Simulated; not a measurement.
Consider the following.

TiRh:
```yaml
crystal:
  lattice:
    - [2.96556, 0.00000, 0.00000]
    - [0.00000, 2.96556, 0.00000]
    - [0.00000, 0.00000, 3.40737]
  atoms:
    - { symbol: Ti, position: [0.50000, 0.50000, 0.50000] }
    - { symbol: Rh, position: [0.00000, 0.00000, 0.00000] }
```

This is the PBE-relaxed structure.

Task: All from the unnamed program at the PBE level (PAW), unless another level is named. Estimate the formation energy from the elements (no fitted shifts).

Result: -0.74 eV/atom.

Task: And the density of states at the Fermi level?

Result: 1.4 states/eV per atom (mean over ±0.08 eV).

Space group P4/mmm (L1₀ or tetragonal B2). The workflow started from a Materials Project entry (that database holds measured and hypothetical structures alike); the Crystallography Open Database files this formula in space group No. 123, but the cells were not matched. Whether it is the stable phase at ambient conditions was not checked. Symmetry was held in the PBE relaxation; whether a distortion lowers the energy is not shown. No spin polarisation was allowed. The references are the lowest solids computed at this level, not always the standard phases. Spin–orbit coupling is left out wherever it is not named.

Potentials: the later of the program's two PAW sets.
